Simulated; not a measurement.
Consider the following.

SiTe:
```xyz
4
Lattice="4.9179 0.0000 0.0000 0.0000 4.9179 0.0000 0.0000 0.0000 3.9343" Properties=species:S:1:pos:R:3 pbc="T T T"
Si     0.0000     2.4590     1.3010
Si     2.4590     0.0000     2.6333
Te     2.4590     2.4590     0.0000
Te     0.0000     0.0000     0.0000
```

This is the LDA-relaxed structure.

### Question
All from LDA in a plane-wave PAW code, unless another level is named. Give the electronic character.

### Answer
metallic (no gap).

### Question
Predict the formation energy from the elements (no fitted shifts).

### Answer
0.45 eV/atom.

### Question
Predict the density of states at the Fermi level.

### Answer
0.53 states/eV per atom (mean over ±0.08 eV).

Space group P4/nmm. The start of the workflow was typed in or built on a structure type; neither database checked (COD, Materials Project) lists it. Its standing as an ambient phase is unchecked. The cell was relaxed with LDA under the symmetry of its start; whether a distortion lowers the energy is not shown. The volume moved by -20 % from the start of the relaxation. Its formation energy is positive at this level, so the cell may be metastable or incomplete. A crystal of weakly bound layers computed without a dispersion correction: the cell and the soft elastic constants depend strongly on that. The references are the lowest solids computed at this level, not always the standard phases. Scalar-relativistic: spin–orbit coupling is off unless named, which matters more the heavier the elements.

Potentials: the earlier of the program's two PAW sets. The files were generated under PBE; for other functionals the program regenerates the frozen cores, and for LDA and PBEsol the local potential too.
